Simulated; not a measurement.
# KNaWO₂F₄ — electric field gradients

The cell is a Materials Project structure (computed, not necessarily an observed phase).

Space group P4/nmm:1 (No. 129); a = 6.1697, c = 8.3935 Å.

| site | Wyckoff | site symmetry | x | y | z |
| --- | --- | --- | --- | --- | --- |
| K | 2a | -4m2 | 0.5000 | 0.5000 | 0.0000 |
| Na | 2c | 4mm | 0.0000 | 0.5000 | 0.7263 |
| W | 2c | 4mm | 0.0000 | 0.5000 | 0.2411 |
| O7 | 2c | 4mm | 0.0000 | 0.5000 | 0.4557 |
| O9 | 2c | 4mm | 0.0000 | 0.5000 | 0.0183 |
| F | 8j | ..m | 0.2262 | 0.2738 | 0.2323 |

One atom of each set is listed.

The numbers come from a DFT calculation (r2SCAN, plane waves and PAW, scalar-relativistic, 500 eV cutoff, Γ-centred 4×4×3 k-points, Fermi–Dirac smearing 0.02 eV).

Conventions: |V_zz| ≥ |V_yy| ≥ |V_xx|, η = (V_xx − V_yy)/V_zz, C_Q = eQV_zz/h.

³⁹K: I = 3/2, Q = 60.30 mb; Na-23: I = 3/2, Q = 104.0 mb; 17O: I = 5/2, Q = -25.58 mb. Q values from Pyykkö, Mol. Phys. 116, 1328 (2018).

(1) Give the quadrupolar parameters of the distinct sites.

Answers

(1) 

```json
{"site": "K", "atoms": "2", "first shell": "8 F at 2.93 Å, 4 O at 3.09 Å", "V_zz (10²¹ V/m²)": "0.96", "η": "0.00", "C_Q (MHz)": "1.40"}
{"site": "Na", "atoms": "2", "first shell": "2 O at 2.27–2.45 Å, 4 F at 2.41 Å", "V_zz (10²¹ V/m²)": "-1.66", "η": "0.00", "C_Q (MHz)": "-4.18"}
{"site": "W", "atoms": "2", "first shell": "2 O at 1.80–1.87 Å, 4 F at 1.97 Å", "V_zz (10²¹ V/m²)": "-109.1", "η": "0.00", "C_Q (MHz)": "–"}
{"site": "O7", "atoms": "2", "first shell": "1 W at 1.80 Å, 1 Na at 2.27 Å, angle 180°", "V_zz (10²¹ V/m²)": "-6.62", "η": "0.00", "C_Q (MHz)": "4.10"}
{"site": "O9", "atoms": "2", "first shell": "1 W at 1.87 Å; also 1 Na at 2.45 Å, 4 K at 3.09 Å", "V_zz (10²¹ V/m²)": "-4.51", "η": "0.00", "C_Q (MHz)": "2.79"}
{"site": "F", "atoms": "8", "first shell": "1 W at 1.97 Å, 1 Na at 2.41 Å, angle 170°; also 2 K at 2.93 Å", "V_zz (10²¹ V/m²)": "9.14", "η": "0.97", "C_Q (MHz)": "–"}
```

An axis of threefold or higher order runs through K, Na, W, O7 and O9, so V_zz lies along it and η is zero.

W, F have no stable isotope with a ground-state quadrupole moment in the table, so no C_Q is given.

At this cell the r2SCAN pressure is -6 GPa, so with r2SCAN the cell would shrink if it were relaxed. The entry's cell may itself be off. The largest force is 1.7 eV/Å, so the atoms aren't at the calculated equilibrium and relaxing them would move these values. Without spin–orbit coupling the gradients at and beside W can be off by some per cent, at some sites by more. Where η is near 1 the sign of V_zz means little.

Timing: the run behind this (18 atoms in its input) took 32 s on one thread of Intel Xeon 6975P-C (Granite Rapids). Command: `dft run input.yaml --threads 1 --pin off --max-ram 2560MiB --backend cpu --events-out ev --progress --plain --runs-dir out`. The host was shared, and the program was a development build.
